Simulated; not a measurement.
A run. Input:

Input:
```yaml
crystal:
  lattice:
    - [4.0815907316, 0.0, 0.0]
    - [0.0, 5.040832705, 0.0]
    - [0.0, 0.0, 4.4959222017]
  atoms:
    - { symbol: Si, position: [0.5, 0.3479082288, 0.75] }
    - { symbol: Si, position: [0.5, 0.6520917712, 0.25] }
    - { symbol: Si, position: [0.0, 0.1520917712, 0.25] }
    - { symbol: Si, position: [0.0, 0.8479082288, 0.75] }
    - { symbol: O, position: [0.2684128497, 0.6171570476, 0.5801603537] }
    - { symbol: O, position: [0.7315871503, 0.3828429524, 0.4198396463] }
    - { symbol: O, position: [0.2315871503, 0.8828429524, 0.0801603537] }
    - { symbol: O, position: [0.7684128497, 0.1171570476, 0.9198396463] }
    - { symbol: O, position: [0.7684128497, 0.8828429524, 0.4198396463] }
    - { symbol: O, position: [0.2315871503, 0.1171570476, 0.5801603537] }
    - { symbol: O, position: [0.7315871503, 0.6171570476, 0.9198396463] }
    - { symbol: O, position: [0.2684128497, 0.3828429524, 0.0801603537] }
kpoints:
  mp_grid: { grid: [7, 6, 6] }
basis: { xc_grid: 2 }
hamiltonian:
  xc: pbesol
  pseudopotentials: { kind: paw }
scf:
  occupations: { method: gaussian, width: 0.01 }
relax:
  f_tol: 0.002
  max_steps: 60
  cell: { stress_tol: 0.03 }
output: { eigenvalues: true }
```

Output (shortened):

```
Pseudopotential: Si, paw, valence charge 4
Pseudopotential: O, paw, valence charge 6
Functional definition: PBEsol
Crystal: 12 atoms, lattice volume = 92.502 Å³
Basis set: ecut = 420 eV, 1827 PW (Γ), exchange–correlation on 60×72×64 points (8 copies of the dense FFT grid, shifted against one another)
Bands: 44, of which v1, the nominal top of the filled ones, is band 32 counted from 1 (31 counted from 0)
Symmetry: 8 space group operations
Space group: Pbcn (ITA 60), of the structure as read, at distance tolerance 4.5e-5 Å
k-points: 64 of 252
SCF iter   1: F=—  HF=-6985.059878 eV  |F-HF|=—  |Δ(HF+E_count)|=         —  Δρ=1.53e-2  dr2=1.50e-1  ethr=1.77e-3  ⟨swp⟩=8.8  Hψ=15636  notcnv=0  defer=61
preconditioner: auto → Resta (q_TF=auto, 2.566 Å⁻¹)
SCF iter   2: F=—  HF=-6985.011077 eV  |F-HF|=—  |Δ(HF+E_count)|=   4.88e-2  Δρ=2.29e-3  dr2=2.38e-3  ethr=2.34e-4  ⟨swp⟩=2.0  Hψ=5105  notcnv=0  defer=423
SCF iter   3: F=—  HF=-6985.011057 eV  |F-HF|=—  |Δ(HF+E_count)|=   2.04e-5  Δρ=1.17e-3  dr2=4.97e-4  ethr=3.72e-6  ⟨swp⟩=2.1  Hψ=4432  notcnv=0  defer=423
SCF iter   4: F=—  HF=-6985.011126 eV  |F-HF|=—  |Δ(HF+E_count)|=   6.93e-5  Δρ=8.57e-5  dr2=4.84e-6  ethr=7.77e-7  ⟨swp⟩=1.0  Hψ=2449  notcnv=0  defer=423
SCF iter   5: F=—  HF=-6985.011173 eV  |F-HF|=—  |Δ(HF+E_count)|=   4.68e-5  Δρ=2.18e-5  dr2=3.90e-7  ethr=7.56e-9  ⟨swp⟩=2.0  Hψ=4410  notcnv=0  defer=423
SCF iter   6: F=-6985.011173 eV  HF=-6985.011173 eV  |F-HF|=2.72e-10  |Δ(HF+E_count)|=   1.27e-7  Δρ=2.79e-6  dr2=8.30e-9  ethr=1.56e-10  ⟨swp⟩=13.1  Hψ=14389  notcnv=0
SCF 1 converged in 6 iterations: F = -6985.011173 eV  dr2 = 8.30e-9
relax step   1: F+E_penalty+E_count = -6985.01117302 eV  Δ(F+E_penalty+E_count) = +0.000e0 eV  max|allowed force component| = 1.160e-3 eV/Å  Δτ_max = 0.0000 Å  P = -0.013 GPa  Ω = 92.502 Å³  (6 SCF iters, dr2 threshold 1.00e-7 eV, accepted)
Crystal: 12 atoms, lattice volume = 92.502 Å³
iter 1 solved again at ethr=1.78e-7 eV; its pass at ethr=3.10e-3 eV (dr2=1.14e-4 eV) is discarded
SCF iter   1: F=—  HF=-6985.011133 eV  |F-HF|=—  |Δ(HF+E_count)|=         —  Δρ=3.56e-6  dr2=1.10e-8  ethr=1.78e-7  ⟨swp⟩=5.3  Hψ=23217  notcnv=0
preconditioner: auto → Resta (q_TF=auto, 2.566 Å⁻¹)
SCF iter   2: F=—  HF=-6985.011173 eV  |F-HF|=—  |Δ(HF+E_count)|=   3.99e-5  Δρ=1.74e-6  dr2=2.96e-9  ethr=1.73e-11  ⟨swp⟩=3.0  Hψ=6562  notcnv=0
SCF iter   3: F=—  HF=-6985.011173 eV  |F-HF|=—  |Δ(HF+E_count)|=  9.78e-10  Δρ=7.60e-7  dr2=4.86e-10  ethr=4.62e-12  ⟨swp⟩=2.8  Hψ=5150  notcnv=0
SCF iter   4: F=—  HF=-6985.011173 eV  |F-HF|=—  |Δ(HF+E_count)|=  5.91e-11  Δρ=3.67e-7  dr2=6.40e-11  ethr=1.00e-12  ⟨swp⟩=2.8  Hψ=5069  notcnv=0
SCF iter   5: F=-6985.011173 eV  HF=-6985.011173 eV  |F-HF|=9.09e-12  |Δ(HF+E_count)|=  2.73e-11  Δρ=2.18e-7  dr2=1.65e-11  ethr=1.00e-12  ⟨swp⟩=5.1  Hψ=9795  notcnv=0
SCF 2 converged in 5 iterations: F = -6985.011173 eV  dr2 = 1.65e-11
relax step   2: F+E_penalty+E_count = -6985.01117302 eV  Δ(F+E_penalty+E_count) = -1.474e-9 eV  max|allowed force component| = 1.180e-3 eV/Å  Δτ_max = 0.0000 Å  P = -0.013 GPa  Ω = 92.502 Å³  stress off target by 2.03e-2 GPa  SCF on the basis re-selected at …
basis re-selected at this cell: Δ(F+E_penalty+E_count) = -1.474e-9 eV, ΔP =  0.000 GPa vs the last step
the relaxation is at rest under the 8 symmetry operations that the run kept from its start: a minimum is not shown …
SCF converged after 5 iterations
Stability not checked: this state was not tested for a lower state beside it, because too few of the mixer's solves of this state at the end of the SCF gave a …
Free energy (F): -6985.011173 eV
Harris-Foulkes:  -6985.011173 eV  (|F-HF|=9.09e-12)
Internal energy: -6985.011173 eV  (E = F + TS)
E sigma→0 (E₀):  -6985.011173 eV
Fermi energy:    13.037610 eV
--- Per-component energies (eV) ---
  E_band       = 141.742212
  E_kinetic    = 1621.925478
  E_local      = -2375.373953  (includes V_loc(G=0)·N_el)
  E_nonlocal   = 475.342311
  E_hartree    = 839.109565
  E_xc         = -814.589716
  E_vxc        = -953.916965  (∫ρ·V_xc dr)
  E_paw        = -3221.800285  (= ΣΔE_a)
  E_vpaw       = -304.474450  (= ΣTr[D̂ρ^β])
  E_aug_tail   = 0.020520  (compensation charges beyond the density's cutoff)
  E_ewald      = -3510.053640
  E_core_change = 0.408546  (= ΣΔE_core)
  E_smearing   =  0.000000  (= −TS)
  E_closure    =  0.000000  (closes the sum)
  Σ components = -6985.011173   (vs F -6985.011173, Δ=0.00e0)
  [band-id]    e_kinetic+e_local+e_nonlocal+2·e_hartree+e_vxc+e_vpaw+e_augmentation_tail = 141.742071   (vs E_band 141.742212, Δ=-1.40e-4)
--- Forces (eV/Å), atoms counted from 1 ---
  atom   1  Si     0.00000000     0.00008885     0.00000000
  atom   2  Si     0.00000000    -0.00008885     0.00000000
  atom   3  Si     0.00000000    -0.00008885     0.00000000
  atom   4  Si     0.00000000     0.00008885     0.00000000
  atom   5  O      0.00118006    -0.00058497    -0.00013226
  atom   6  O     -0.00118006     0.00058497     0.00013226
  atom   7  O     -0.00118006     0.00058497    -0.00013226
  atom   8  O      0.00118006    -0.00058497     0.00013226
  atom   9  O      0.00118006     0.00058497     0.00013226
  atom  10  O     -0.00118006    -0.00058497    -0.00013226
  atom  11  O     -0.00118006    -0.00058497     0.00013226
  atom  12  O      0.00118006     0.00058497    -0.00013226
  max |Σ_I F_I| component: 9.76e-19 eV/Å
--- Stress (GPa, compression-positive) ---
       -0.020259       0.000000       0.000000
        0.000000      -0.011246       0.000000
        0.000000       0.000000      -0.008137
  P = ⅓ Tr σ = -0.0132 GPa (-0.132 kbar)
--- Band table (eV; the first three rows and the last of 64) ---
  k-point 0: bands = ["-11.8063", "-9.0093", "-8.7535", "-8.4559", "-8.1706", "-7.4782", "-7.4617", "-7.2261", "-0.0529", "0.9596", "1.8408", "2.1643", "3.0073", "3.3448", "3.6613", "4.5945", "4.9173", "5.2942", "5.5486", "5.7284", "6.2066", "6.4897", …
  k-point 1: bands = ["-11.6730", "-9.1426", "-8.9389", "-8.4280", "-8.0985", "-7.5152", "-7.3966", "-7.2787", "-0.0287", "1.1783", "1.3134", "2.8530", "3.2941", "3.4165", "3.4711", "4.3718", "4.5730", "4.8692", "5.8655", "6.3431", "6.3585", "6.5449", …
  k-point 2: bands = ["-11.2829", "-9.9050", "-8.7511", "-8.4055", "-7.9009", "-7.6046", "-7.4265", "-7.4165", "0.0568", "0.5992", "2.2891", "3.2411", "3.2815", "3.5819", "3.9581", "3.9924", "4.1017", "4.7701", "5.5456", "6.2537", "6.4308", "6.5083", …
  k-point 63: bands = ["-9.3520", "-9.3520", "-9.2991", "-9.2991", "-8.2160", "-8.2160", "-8.1337", "-8.1337", "1.6507", "1.6507", "2.0427", "2.0427", "3.9227", "3.9227", "4.1305", "4.1305", "5.0726", "5.0726", "5.2077", "5.2077", "6.9926", "6.9926", …
--- Relaxed structure (1 steps of the walk, 1 accepted, 1 SCFs on fresh bases) ---
  F+E_penalty+E_count = -6985.01117302 eV   max|allowed force component| = 1.180e-3 eV/Å   (the final SCF, on the basis selected at the relaxed cell)
  cell:  # Å, volume = 92.5019 Å³
    - [4.0815907316, 0.0, 0.0]
    - [0.0, 5.040832705, 0.0]
    - [0.0, 0.0, 4.4959222017]
  atoms:
    - { symbol: Si, position: [0.49999999999999994, 0.3479082288, 0.75] }
    - { symbol: Si, position: [0.49999999999999994, 0.6520917712, 0.25] }
    - { symbol: Si, position: [0.0, 0.1520917712, 0.25] }
    - { symbol: Si, position: [0.0, 0.8479082288, 0.75] }
    - { symbol: O, position: [0.2684128497, 0.6171570476, 0.5801603537000001] }
    - { symbol: O, position: [0.7315871502999999, 0.38284295239999994, 0.4198396463] }
    - { symbol: O, position: [0.2315871503, 0.8828429524, 0.08016035370000002] }
    - { symbol: O, position: [0.7684128497, 0.1171570476, 0.9198396463000001] }
    - { symbol: O, position: [0.7684128497, 0.8828429524, 0.4198396463] }
    - { symbol: O, position: [0.2315871503, 0.1171570476, 0.5801603537000001] }
    - { symbol: O, position: [0.7315871502999999, 0.6171570476, 0.9198396463000001] }
    - { symbol: O, position: [0.2684128497, 0.38284295239999994, 0.08016035370000002] }
```

Cost: roughly 40 core-seconds on shared cores.

The first step of the workflow began from a Materials Project structure, measured or hypothetical; the Crystallography Open Database copy checked does not list it. It is not the phase usual at ambient conditions (space group No. 92, 152, 154). Symmetry was held in the PBEsol relaxation; whether a distortion lowers the energy is not shown.

Potentials: the later of the program's two PAW sets.

The program is a plane-wave DFT code.
